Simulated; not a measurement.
A relaxed cell of GeBr2 is given with its symmetry left out. The cell was found from a structure generator's guess, not taken from experiment.

These are results of DFT PBE+D3(BJ), scalar-relativistic, plane waves, PAW, not measurements. Cutoff 420 eV, Γ-centred mesh, Gaussian smearing, no spin polarisation.

```yaml
crystal:
  lattice:
    - [3.99375, 0.00000, 0.00000]
    - [-1.99687, 3.45869, 0.00000]
    - [0.00000, 0.00000, 13.43545]
  atoms:
    - { symbol: Ge, position: [0.66667, 0.33333, 0.73902] }
    - { symbol: Ge, position: [0.33333, 0.66667, 0.26098] }
    - { symbol: Br, position: [0.33333, 0.66667, 0.61828] }
    - { symbol: Br, position: [0.00000, 0.00000, 0.85989] }
    - { symbol: Br, position: [0.66667, 0.33333, 0.38172] }
    - { symbol: Br, position: [0.00000, 0.00000, 0.14011] }
```

Energies over the elements count from the elements' standard structures at the same level, with no fitted energy shifts. The references include crystalline Br.

Question: Find its symmetry and describe it.

Answer: P-3m1 (No. 164). Conventional cell: a = 3.994 Å, c = 13.435 Å. Ge is surrounded by 6 Br at 2.82 Å; around Br on its first site lie 3 Ge at 2.82 Å; Br on its second site has 3 Ge at 2.82 Å.

Question: How far does it lie from the elements in energy?

Answer: −0.566 eV/atom. It lies below the elements, which doesn't yet make it stable against other compounds or structures.

Question: Is it a metal?

Answer: No, the gap on the 12×12×2 mesh is 2.16 eV.

The last run used a 12×12×2 mesh (in the run's order of axes) for its 6-atom cell and Gaussian smearing of 0.02 eV. Kohn–Sham gaps at this level usually fall short of measured ones. A later test with randomly moved atoms led to a structure 8 meV/atom lower, so this end is a saddle point or a shallow minimum.

Wall time of the runs with 6 atoms in the input, where recorded: PBE+D3(BJ) single point, 1.4 s; PBE+D3(BJ) cell relaxation, 5.4 s. They ran on 4 threads of Arm Neoverse V2. Launch command: `dft run input.yaml --threads 4 --pin off --max-ram 8192MiB --backend cpu --events-out ev --progress --plain --runs-dir out`. Each time covers all that its run computed. The hosts were shared, and the program was a development build.
